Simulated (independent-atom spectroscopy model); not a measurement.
Simulated ion backscattering from a thin film (Rutherford cross sections with L'Ecuyer screening, mean atomic weights, no energy loss or resonances); ideal resolution, and atoms about as light as the ion give no peak. Conditions: 3 MeV ⁷Li ions, scattering angle 165°.

**Question.** Which composition gives this spectrum?

```
energy (keV)  relative intensity
        1874                24.7
        2049                58.4
        2531               100.0
```

In this model the signal per atom, relative to the largest, is 0.165 for the peak at 1874, 0.234 for the peak at 2049, 1.00 for the peak at 2531.

A. DyCoGe
B. Dy₂CoGe₂
C. DyCo₆Ge₆
D. Dy₂Co₃Ge₅

**Answer.** D. Assignments: 1874 Co, 2049 Ge, 2531 Dy. Intensity over signal per atom gives Co 24.7/0.165 ≈ 150, Ge 58.4/0.234 ≈ 250, Dy 100.0/1.00 ≈ 100, in the ratio 3 : 5 : 2.
